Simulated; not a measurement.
Input:

Mo₂N:
```
Mo2N
1.0
   -2.09549     2.09549     3.95359
    2.09549    -2.09549     3.95359
    2.09549     2.09549    -3.95359
Mo N
4 2
Direct
  0.98921   0.48921   0.50000
  0.23921   0.23921   0.00000
  0.76079   0.76079   0.00000
  0.51079   0.01079   0.50000
  0.25000   0.75000   0.50000
  0.50000   0.50000   0.00000
```

This is the LDA-relaxed structure.

Task: All from LDA (plane waves, PAW), unless another level is named. Give the electronic character.

Result: metallic (no gap).

Task: Give the formation energy from the elements (no fitted shifts).

Result: -526 meV/atom.

Task: And the density of states at the Fermi level?

Result: 0.77 states/eV per atom (mean over ±0.08 eV).

Space group I4_1/amd (anti-anatase). The workflow started from a Materials Project entry (that database holds measured and hypothetical structures alike); the Crystallography Open Database files this formula in space group No. 141, but the cells were not matched. Its standing as an ambient phase is unchecked. The LDA relaxation kept the symmetry of its start; of distortions, only those at the zone centre were tested, and some modes there are weakly imaginary. No spin polarisation was allowed. The references are the lowest solids computed at this level, not always the standard phases (solids in place of the gases). Scalar-relativistic: spin–orbit coupling is off unless named, which matters more the heavier the elements.

Potentials: the earlier of the program's two PAW sets. The files were generated under PBE; for other functionals the program regenerates the frozen cores, and for LDA and PBEsol the local potential too.
